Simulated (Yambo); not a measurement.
Yambo run on NaMgF3 (space group Cmcm, No. 63). The wavefunctions come from this Quantum ESPRESSO step (PBEsol, PseudoDojo standard norm-conserving files, scalar-relativistic):

```
&CONTROL
  calculation = 'nscf'
  pseudo_dir = './pseudo'
  outdir = './out'
/
&SYSTEM
  ibrav = 0
  nat = 10
  ntyp = 3
  ecutwfc = 88.0
  ecutrho = 352.0
  occupations = 'fixed'
  force_symmorphic = .true.
  nbnd = 137
/
&ELECTRONS
  conv_thr = 1e-08
  diago_full_acc = .true.
  diago_thr_init = 1e-08
/
ATOMIC_SPECIES
F 18.9984 F.upf
Na 22.9898 Na.upf
Mg 24.3050 Mg.upf
CELL_PARAMETERS angstrom
  1.486165000000  -4.951460000000   0.000000000000
  1.486165000000   4.951460000000   0.000000000000
  0.000000000000   0.000000000000   7.291140000000
ATOMIC_POSITIONS crystal
F   0.627880000000   0.372120000000   0.941850000000
F   0.372120000000   0.627880000000   0.058150000000
F   0.372120000000   0.627880000000   0.441850000000
F   0.627880000000   0.372120000000   0.558150000000
F   0.072060000000   0.927940000000   0.250000000000
F   0.927940000000   0.072060000000   0.750000000000
Na   0.744100000000   0.255900000000   0.250000000000
Na   0.255900000000   0.744100000000   0.750000000000
Mg   0.000000000000   0.000000000000   0.000000000000
Mg   0.000000000000   0.000000000000   0.500000000000
K_POINTS automatic
4 4 2 0 0 0
```

Yambo input:

```
rim_cut
gw0
dyson
el_el_corr
HF_and_locXC
ppa
em1d
RandQpts= 1000000
RandGvec= 1 Ry
EXXRLvcs= 88 Ry
VXCRLvcs= 352 Ry
Chimod= "HARTREE"
% BndsRnXp
 5 | 136 |
%
NGsBlkXp= 6 Ry
% LongDrXp
 1.0 | 1.0 | 1.0 |
%
PPAPntXp= 27.2114 eV
% GbndRnge
 1 | 136 |
%
GTermKind= "BG"
DysSolver= "n"
ExtendOut
% QPkrange
 1 | 1 | 40 | 41 |
 2 | 2 | 40 | 41 |
 5 | 5 | 40 | 41 |
 6 | 6 | 40 | 41 |
 13 | 13 | 40 | 41 |
 14 | 14 | 40 | 41 |
%
```

k points by index: 1 = Γ, 2 = (0, 0, -0.5), 5 = (0, -0.5, 0), 6 = (0, -0.5, -0.5), 13 = (-0.5, -0.5, 0), 14 = (-0.5, -0.5, -0.5).

The o-*.qp file then holds:

```
#    K-point    Band    Eo [eV]    E [eV]    E-Eo [eV]    Vxc [eV]    Vnlxc [eV]    Sc|Eo [eV]    Sc|E [eV]    dSc/dw|Eo [eV]    Re(Z)    Im(Z)
#
    1    40    0.000000    -2.806523    -2.806523    -22.81727    -30.69710    4.514921    5.073301    -5.413698    0.834062    -0.940047E-3
    1    41    6.952430    8.635345    1.682914    -11.22203    -6.569657    -2.784556    -2.969455    -2.989560    0.901011    -0.556063E-3
    2    40    -0.212039    -3.024227    -2.812187    -22.68415    -30.54934    4.493318    5.053002    -5.415410    0.834018    -0.945304E-3
    2    41    8.079677    9.904253    1.824577    -12.25178    -7.530521    -2.685002    -2.896681    -3.156837    0.896048    -0.557447E-3
    5    40    -0.270800    -3.189089    -2.918289    -22.22886    -30.27204    4.541363    5.124888    -5.440803    0.833370    -0.974876E-3
    5    41    11.92269    14.00524    2.082543    -11.13538    -5.841129    -2.973230    -3.211712    -3.115767    0.897258    -0.001646
    6    40    -0.096060    -2.973080    -2.877020    -22.50278    -30.50630    4.550683    5.126506    -5.446014    0.833237    -0.957166E-3
    6    41    12.02493    14.19893    2.174004    -11.76733    -6.365818    -2.966788    -3.227511    -3.263194    0.892919    -0.001100
    13    40    -0.075631    -2.888895    -2.813264    -22.80023    -30.67308    4.501161    5.059588    -5.401178    0.834382    -0.935302E-3
    13    41    9.062603    11.06364    2.001041    -12.87030    -7.823735    -2.805186    -3.045526    -3.268198    0.892774    -0.556784E-3
    14    40    -0.235611    -3.115360    -2.879749    -22.34749    -30.32289    4.519417    5.095651    -5.444733    0.833270    -0.959908E-3
    14    41    9.701840    11.73230    2.030456    -12.65323    -7.656408    -2.720852    -2.966367    -3.290192    0.892130    -0.632169E-3
```
(The two width columns are left out.) Convergence of these settings isn't established.

Geometry of the Materials Project entry, not relaxed at this level.

The structure is a Materials Project entry; no match was found in the copy of COD used, and its stability was not checked.
